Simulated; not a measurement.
Be:
```xyz
2
Lattice="2.2548 0.0000 0.0000 -1.1274 1.9527 0.0000 0.0000 0.0000 3.5580" Properties=species:S:1:pos:R:3 pbc="T T T"
Be     0.0000     1.3018     2.6685
Be     1.1274     0.6509     0.8895
```

Relaxed with PBEsol. Special points in fractions of this cell's reciprocal vectors: Γ (0.000, 0.000, 0.000); M (0.500, 0.000, 0.000); K (0.333, 0.333, 0.000); A (0.000, 0.000, 0.500); L (0.500, 0.000, 0.500); H (0.333, 0.333, 0.500).

List the band energies nearest the Fermi level at these points for PBEsol in a plane-wave PAW code.

In eV from the Fermi level; about four levels below and three above (degenerate sets whole), none deeper than 8.9 eV; … stands for higher levels left out; points with the same levels are listed once.

| k | below | above |
|---|---|---|
| Γ | -4.54 | 1.08 … |
| M | -5.08 -3.17 | 3.60 6.47 … |
| K | -2.54 -1.03 -1.03 | 6.70 6.70 … |
| A | – | 10.68 10.68 … |
| L | -3.70 -3.70 | 1.58 1.58 … |
| H | -1.17 -1.17 | 0.30 0.30 … |

Space group P6_3/mmc (hcp (Mg type)). The cell was relaxed with PBEsol under the symmetry of its start.

Potentials: the earlier of the program's two PAW sets. The files were generated under PBE; for other functionals the program regenerates the frozen cores, and for LDA and PBEsol the local potential too.
